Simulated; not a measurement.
# Computed properties of HfSO

HfSO:
```yaml
crystal:
  lattice:
    - [5.64535, 0.00000, 0.00000]
    - [0.00000, 5.64535, 0.00000]
    - [0.00000, 0.00000, 5.64535]
  atoms:
    - { symbol: Hf, position: [0.68004, 0.81996, 0.18004] }
    - { symbol: Hf, position: [0.81996, 0.18004, 0.68004] }
    - { symbol: Hf, position: [0.18004, 0.68004, 0.81996] }
    - { symbol: Hf, position: [0.31996, 0.31996, 0.31996] }
    - { symbol: S, position: [0.91753, 0.41753, 0.08247] }
    - { symbol: S, position: [0.58247, 0.58247, 0.58247] }
    - { symbol: S, position: [0.41753, 0.08247, 0.91753] }
    - { symbol: S, position: [0.08247, 0.91753, 0.41753] }
    - { symbol: O, position: [0.40573, 0.59427, 0.09427] }
    - { symbol: O, position: [0.09427, 0.40573, 0.59427] }
    - { symbol: O, position: [0.90573, 0.90573, 0.90573] }
    - { symbol: O, position: [0.59427, 0.09427, 0.40573] }
```

Space group P2_13 (No. 198); conventional cell a = 5.645 Å, b = 5.645 Å, c = 5.645 Å, α = 90.00°, β = 90.00°, γ = 90.00°.

Method: plane-wave PAW PBEsol. The cell and atoms are relaxed at this level. Other levels are named where they apply.

### Cell and energy

```
Property                                                       Value
-----------------------------------------------------  -------------
Volume per atom                                             14.99 Å³
Density                                                   8.36 g/cm³
Formation energy from the elements (no fitted shifts)  -2.58 eV/atom
```

### Electronic structure

```
Item                                                                                                  Result
--------------------------------------------  --------------------------------------------------------------
Band gap                                                                                  2.75 eV (indirect)
Valence-band maximum                                                                                    at Γ
Conduction-band minimum                       on the Γ–R line, 79 % of the way from Γ (8 equivalent valleys)
Smallest direct gap on the standard path                                                             3.48 eV
Electron effective mass                                               0.82, 0.89, 0.89 mₑ (principal values)
Hole effective mass, band 3 of 3 at the edge       0.27 along [100], 0.27 along [110], 0.28 along [111] (mₑ)
HSE06 gap on the PBEsol cell                                                                         3.99 eV
Gap with spin–orbit coupling                                                                         2.64 eV
```

### Mechanics

```
Item                                                                                         Result
-----------------------------------------------------------  --------------------------------------
Bulk modulus (Birch–Murnaghan fit)                                                          150 GPa
Pressure derivative B′                                                                          4.5
Elastic constants (relaxed ions, GPa)                              C11 = 228, C12 = 112, C44 = 62.2
Mechanical stability                                         stable (all eigenvalues of C positive)
Hill bulk and shear moduli                                                         150 and 60.5 GPa
Young's modulus                                                                             160 GPa
Poisson's ratio                                                                                0.32
Debye temperature from the elastic constants                                                  364 K
Piezoelectric stress constants (proper, relaxed ions, C/m²)                 e14 = e25 = e36 = -0.61
```

### Phonons

```
Quantity                                                                   Value
--------------------------------------------------  ----------------------------
Highest zone-centre frequency (without LO–TO term)                     17.86 THz
Zone-centre stability                                     no imaginary mode at Γ
Dynamical stability on the path                     stable (no imaginary branch)
Zero-point energy                                                  54.0 meV/atom
Vibrational entropy at 300 K                             23.5 J/(K·mol of atoms)
```

The workflow started from a Materials Project entry (that database holds measured and hypothetical structures alike); the Crystallography Open Database copy checked does not list it. Its standing as an ambient phase is unchecked. Symmetry was held in the PBEsol relaxation. The run is not spin-polarised. Signs of piezoelectric constants follow the polarity of the cell as given. The references are the lowest solids computed at this level, not always the standard phases (solids in place of the gases). Scalar-relativistic: spin–orbit coupling is off unless named, which matters more the heavier the elements.

Potentials: the later of the program's two PAW sets.
